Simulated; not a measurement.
A run. Input:

Input:
```yaml
crystal:
  lattice:
    - [2.6753072806, 0.0, 0.0]
    - [-1.3376536403, 2.3168840679, 0.0]
    - [0.0, 0.0, 4.8559636405]
  atoms:
    - { symbol: Zn, position: [0.3333333333, 0.6666666667, 0.25] }
    - { symbol: Zn, position: [0.6666666667, 0.3333333333, 0.75] }
kpoints:
  mp_grid: { grid: [17, 17, 9] }
basis: { xc_grid: 2 }
hamiltonian:
  xc: pbe
  pseudopotentials: { paw: { folder: ./paw }, kind: paw }
scf:
  occupations: { method: gaussian, width: 0.1 }
relax:
  f_tol: 0.01
  max_steps: 60
  cell: { stress_tol: 0.015 }
output: { eigenvalues: true }
```

Output (shortened):

```
Pseudopotential: Zn, paw, valence charge 12
Functional definition: PBE
Crystal: 2 atoms, lattice volume = 30.099 Å³
Basis set: ecut = 420 eV, 575 PW (Γ), exchange–correlation on 36×36×72 points (8 copies of the dense FFT grid, shifted against one another)
Bands: 16, of which v1, the nominal top of the filled ones, is band 12 counted from 1 (11 counted from 0)
Symmetry: 24 space group operations
Space group: P63/mmc (ITA 194), of the structure as read, at distance tolerance 3.1e-5 Å
k-points: 165 of 2601
SCF 1 converged in 7 iterations: F = -6638.054569 eV  dr2 = 5.80e-9
relax step   1: F+E_penalty+E_count = -6638.05456856 eV  Δ(F+E_penalty+E_count) = +0.000e0 eV  max|allowed force component| = 1.480e-16 eV/Å  Δτ_max = 0.0000 Å  P = -0.038 GPa  Ω = 30.099 Å³  (7 SCF iters, dr2 threshold 1.00e-7 eV, accepted)
Crystal: 2 atoms, lattice volume = 30.026 Å³
SCF 2 converged in 4 iterations: F = -6638.055349 eV  dr2 = 3.97e-8
relax step   2: F+E_penalty+E_count = -6638.05534894 eV  Δ(F+E_penalty+E_count) = -7.804e-4 eV  max|allowed force component| = 2.776e-17 eV/Å  Δτ_max = 0.0000 Å  P = +0.024 GPa  Ω = 30.026 Å³  energy of the carried Pulay correction = +5.260e-5 eV  (4 SCF …
Crystal: 2 atoms, lattice volume = 29.957 Å³
Basis set: ecut = 420 eV, 597 PW (Γ), exchange–correlation on 36×36×72 points (8 copies of the dense FFT grid, shifted against one another)
SCF 3 converged in 5 iterations: F = -6638.053563 eV  dr2 = 3.70e-9
relax step   3: F+E_penalty+E_count = -6638.05356344 eV  Δ(F+E_penalty+E_count) = +1.786e-3 eV  max|allowed force component| = 4.163e-16 eV/Å  Δτ_max = 0.0000 Å  P = -0.059 GPa  Ω = 29.957 Å³  energy of the carried Pulay correction = +5.986e-5 eV  (5 SCF …
Crystal: 2 atoms, lattice volume = 29.997 Å³
SCF 4 converged in 7 iterations: F = -6638.056144 eV  dr2 = 5.10e-13
relax step   4: F+E_penalty+E_count = -6638.05614416 eV  Δ(F+E_penalty+E_count) = -7.952e-4 eV  max|allowed force component| = 1.573e-16 eV/Å  Δτ_max = 0.0000 Å  P = -0.099 GPa  Ω = 29.997 Å³  energy of the carried Pulay correction = +5.696e-5 eV  (7 SCF iters, accepted)
Crystal: 2 atoms, lattice volume = 29.918 Å³
Basis set: ecut = 420 eV, 573 PW (Γ), exchange–correlation on 36×36×72 points (8 copies of the dense FFT grid, shifted against one another)
SCF 5 converged in 4 iterations: F = -6638.056225 eV  dr2 = 1.59e-8
relax step   5: F+E_penalty+E_count = -6638.05622452 eV  Δ(F+E_penalty+E_count) = -8.036e-5 eV  max|allowed force component| = 2.591e-16 eV/Å  Δτ_max = 0.0000 Å  P = +0.105 GPa  Ω = 29.918 Å³  energy of the carried Pulay correction = +1.252e-4 eV  (4 SCF …
Crystal: 2 atoms, lattice volume = 29.960 Å³
SCF 6 converged in 4 iterations: F = -6638.056203 eV  dr2 = 3.20e-9
relax step   6: F+E_penalty+E_count = -6638.05620332 eV  Δ(F+E_penalty+E_count) = +2.120e-5 eV  max|allowed force component| = 1.480e-16 eV/Å  Δτ_max = 0.0000 Å  P = +0.003 GPa  Ω = 29.960 Å³  energy of the carried Pulay correction = +9.022e-5 eV  (4 SCF …
Crystal: 2 atoms, lattice volume = 29.960 Å³
Basis set: ecut = 420 eV, 597 PW (Γ), exchange–correlation on 36×36×64 points (8 copies of the dense FFT grid, shifted against one another)
SCF 7 converged in 6 iterations: F = -6638.056102 eV  dr2 = 2.02e-13
relax step   7: F+E_penalty+E_count = -6638.05610152 eV  Δ(F+E_penalty+E_count) = +1.018e-4 eV  max|allowed force component| = 1.480e-16 eV/Å  Δτ_max = 0.0000 Å  P = +0.001 GPa  Ω = 29.960 Å³  stress off target by 5.74e-3 GPa  SCF on the basis re-selected at …
SCF converged after 6 iterations
Free energy (F): -6638.056102 eV
Harris-Foulkes:  -6638.056102 eV  (|F-HF|=3.64e-12)
Internal energy: -6638.053908 eV  (E = F + TS)
E sigma→0 (E₀):  -6638.055005 eV
Entropy (-TS):   -0.002193 eV (-1.097 meV/atom)
Fermi energy:    11.295893 eV
--- Per-component energies (eV) ---
  E_band       = 101.176059
  E_kinetic    = 294.488773
  E_local      = -3491.123185  (includes V_loc(G=0)·N_el)
  E_nonlocal   = 1634.097530
  E_hartree    = 1300.236497
  E_xc         = -157.318455
  E_vxc        = -102.697048  (∫ρ·V_xc dr)
  E_paw        = -3791.761224  (= ΣΔE_a)
  E_vpaw       = -834.062496  (= ΣTr[D̂ρ^β])
  E_aug_tail   = -0.000537  (compensation charges beyond the density's cutoff)
  E_ewald      = -2426.673307
  E_smearing   = -0.002193  (= −TS)
  E_closure    =  0.000000  (closes the sum)
  Σ components = -6638.056102   (vs F -6638.056102, Δ=0.00e0)
--- Forces (eV/Å), atoms counted from 1 ---
  atom   1  Zn     0.00000000     0.00000000     0.00000000
  atom   2  Zn     0.00000000     0.00000000     0.00000000
  max |Σ_I F_I| component: 0.00e0 eV/Å
--- Stress (GPa, compression-positive) ---
       -0.001539       0.000000       0.000000
        0.000000      -0.001539       0.000000
        0.000000       0.000000       0.005744
  P = ⅓ Tr σ = 0.0009 GPa (0.009 kbar)
--- Band table (eV; the first three rows and the last of 165) ---
  k-point 0: bands = ["0.6967", "2.6514", "3.3673", "3.5489", "3.5489", "3.6114", "3.6114", "3.8816", "3.8816", "4.1425", "4.1425", "7.7124", "8.7007", "26.3301", "27.9210", "27.9210"]
  k-point 1: bands = ["0.7787", "2.6469", "3.3657", "3.5462", "3.5462", "3.6065", "3.6065", "3.8941", "3.8941", "4.1378", "4.1378", "6.6894", "9.8942", "24.8433", "28.0021", "28.0021"]
  k-point 2: bands = ["1.0201", "2.6236", "3.3659", "3.5412", "3.5412", "3.5931", "3.5931", "3.9272", "3.9272", "4.1232", "4.1232", "5.4789", "11.6246", "22.4741", "28.2401", "28.2401"]
  k-point 164: bands = ["3.2107", "3.2324", "3.3658", "3.3869", "3.5638", "3.5963", "3.7843", "3.8106", "4.1434", "4.1563", "11.4792", "11.5880", "12.6244", "12.8400", "13.6450", "14.3056"]
--- Relaxed structure (6 steps of the walk, 5 accepted, 1 SCFs on fresh bases) ---
  F+E_penalty+E_count = -6638.05610152 eV   max|allowed force component| = 1.480e-16 eV/Å   (the final SCF, on the basis selected at the relaxed cell)
  cell:  # Å, volume = 29.9598 Å³
    - [2.688183929371792, 0.0, 0.0]
    - [-1.344091964685896, 2.3280355728810456, 0.0]
    - [0.0, 0.0, 4.7872944794208365]
  atoms:
    - { symbol: Zn, position: [0.33333333333333337, 0.6666666666666667, 0.25000000000000006] }
    - { symbol: Zn, position: [0.6666666666666667, 0.33333333333333337, 0.75] }
```

Cost: around 20 core-seconds (rough) on shared cores.

Space group P6_3/mmc (hcp (Mg type)). Symmetry was held in the PBE relaxation. Zinc's energy changes very little with c/a at fixed volume, so the relaxed axial ratio is sensitive to the k-mesh and smearing, and only one setting of each was run here. The c axis comes out clearly too short against a, compared with real zinc: don't take this cell as PBE's converged answer. The volume is less sensitive.

Potentials: the earlier of the program's two PAW sets.

The program is a plane-wave DFT code.
